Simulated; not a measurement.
## How far is this LaSb from the hull?

Level of theory: DFT PBE, scalar-relativistic, plane waves, PAW. Settings: cutoff 420 eV, Γ-centred meshes spaced at most about 0.3 Å⁻¹, and about 0.25 Å⁻¹ or finer for metals (2π included), Gaussian smearing. No spin polarisation.

Energies over the elements count from the elements' standard structures at the same level, with no fitted energy shifts.

All energies are static (0 K, no zero-point motion). These runs have no spin–orbit coupling, which can matter for Sb.

The competitors are the elements and 4 reference phases of this chemical system (from databases or known types: La2Sb, La4Sb3, LaSb, LaSb2), relaxed at the same level; other known phases may be missing.

The candidate was reached from: random cell.

```cif
data_structure
_symmetry_space_group_name_H-M 'P 1'
_symmetry_Int_Tables_number 1
_cell_length_a 4.4865
_cell_length_b 4.4865
_cell_length_c 4.1164
_cell_angle_alpha 90.000
_cell_angle_beta 90.000
_cell_angle_gamma 120.000
_cell_volume 71.76
loop_
_atom_site_label
_atom_site_type_symbol
_atom_site_fract_x
_atom_site_fract_y
_atom_site_fract_z
_atom_site_occupancy
La1 La 0.66667 0.33333 0.00000 1
Sb1 Sb 0.00000 0.00000 0.50000 1
```

Question: Where does it stand against these competitors?

Answer: Not the lowest form: another structure of the same formula lies lower. Its formation energy is -1.059 eV/atom. The lowest competing phase at this composition is this:

| phase | space group | source | share of atoms | ΔE_f (eV/atom) |
| --- | --- | --- | --- | --- |
| LaSb | Fm-3m (No. 225) | Materials Project | 1.0000 | -1.277 |

The candidate lies 0.22 eV/atom above this phase. The candidate matches no cell in the subsets of the Crystallography Open Database and the Materials Project at hand. A phase this far over the hull is unlikely to be made. It has the tungsten carbide type.
